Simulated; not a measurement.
BiBr3:
```
BiBr3
1.0
    3.59424     6.22066     0.00000
   -3.59424     6.22066     0.00000
   -2.36654     0.00000     6.48045
Bi Br
2 6
Direct
  0.16637   0.16637   0.00000
  0.83363   0.83363   0.00000
  0.07386   0.58286   0.74688
  0.92614   0.41714   0.25312
  0.58286   0.07386   0.25312
  0.41714   0.92614   0.74688
  0.76274   0.23726   0.74053
  0.23726   0.76274   0.25947
```

Relaxed with r²SCAN+D4.

Task: Give charges and volumes of the independent atoms from Bader basins, plane-wave PAW r²SCAN+D4.

Result: 

| atom | Bader charge (e) | Bader volume (Å³) |
|---|---|---|
| Bi1 | +1.52 | 21.9 |
| Br3 | -0.51 | 39.8 |
| Br7 | -0.51 | 40.5 |

Space group C2/m. The first step of the workflow began from a Materials Project structure, measured or hypothetical; the Crystallography Open Database files this formula in space group No. 12, but the cells were not matched. Its standing as an ambient phase is unchecked. The r²SCAN+D4 relaxation kept the symmetry of its start; its stability against distortions is not shown here. Scalar-relativistic: spin–orbit coupling is off unless named, which matters more the heavier the elements.

Potentials: the later of the program's two PAW sets.
